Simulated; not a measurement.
YN:
```
YN
1.0
    0.00000     2.45300     2.45300
    2.45300     0.00000     2.45300
    2.45300     2.45300     0.00000
N Y
1 1
Direct
  0.00000   0.00000   0.00000
  0.50000   0.50000   0.50000
```

Cartesian axes are those of the cell as given.

Q: Give the high-frequency dielectric tensor and the Born effective charge tensors of the independent atoms from DFPT, DFT-PBE with PAW potentials.

A: 
ε∞:
```
12.7  0.00  0.00
0.00  12.7  0.00
0.00  0.00  12.7
```
Z* of atom 1 (N), rows: field, columns: displacement, in e:
```
-4.55   0.00   0.00
 0.00  -4.55   0.00
 0.00   0.00  -4.55
```
Z* of atom 2 (Y), rows: field, columns: displacement, in e:
```
4.55  0.00  0.00
0.00  4.55  0.00
0.00  0.00  4.55
```

Static charges for comparison (Bader): N1 -1.89, Y2 +1.89 e. Born charges measure polarisation by displacement and can exceed these by far.

Space group Fm-3m (rock salt). The PBE relaxation kept the symmetry of its start; phonons on a q-mesh show no instability. The run is not spin-polarised. Scalar-relativistic: spin–orbit coupling is off unless named, which matters more the heavier the elements.

Potentials: the later of the program's two PAW sets.
